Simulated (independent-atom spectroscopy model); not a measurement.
**X-ray reflectivity of BaTiO₃ / TaN / Si**

Model calculation of the specular X-ray reflectivity by Parratt recursion with Névot-Croce roughness and Henke factors; no beam divergence or background; θ is the grazing angle of incidence, not 2θ. Photon energy 6930.3 eV; layers from the top.

```
 layer  density (g/cm³)  thickness (nm)  roughness of its top (nm)
BaTiO₃             5.91            4.94                       0.25
   TaN            13.95             3.6                       0.87
    Si             2.33       substrate                       0.27
```

```csv
θ (°),log₁₀ R
0.1,-0.03
0.15,-0.04
0.2,-0.06
0.25,-0.09
0.3,-0.14
0.35,-0.20
0.4,-0.28
0.45,-0.39
0.5,-0.55
0.55,-0.77
0.6,-1.04
0.65,-1.36
0.7,-1.64
0.75,-1.75
0.8,-1.72
0.85,-1.68
0.9,-1.67
0.95,-1.71
1,-1.79
1.05,-1.92
1.1,-2.11
1.15,-2.35
1.2,-2.69
1.25,-3.19
1.3,-3.94
1.35,-3.87
1.4,-3.38
1.45,-3.14
1.5,-3.04
1.55,-3.03
1.6,-3.09
1.65,-3.22
1.7,-3.44
1.75,-3.77
1.8,-4.25
1.85,-4.54
1.9,-4.15
1.95,-3.82
2,-3.63
2.05,-3.53
2.1,-3.50
2.15,-3.53
2.2,-3.61
2.25,-3.76
2.3,-3.98
2.35,-4.30
2.4,-4.77
2.45,-5.13
2.5,-4.79
2.55,-4.45
```

The reflectivity stays below one half from 0.45° on. Away from its ends the grid shows 4 minima deeper than 0.02 in log₁₀ R, and log₁₀ R is -4.5 at 2.55°.
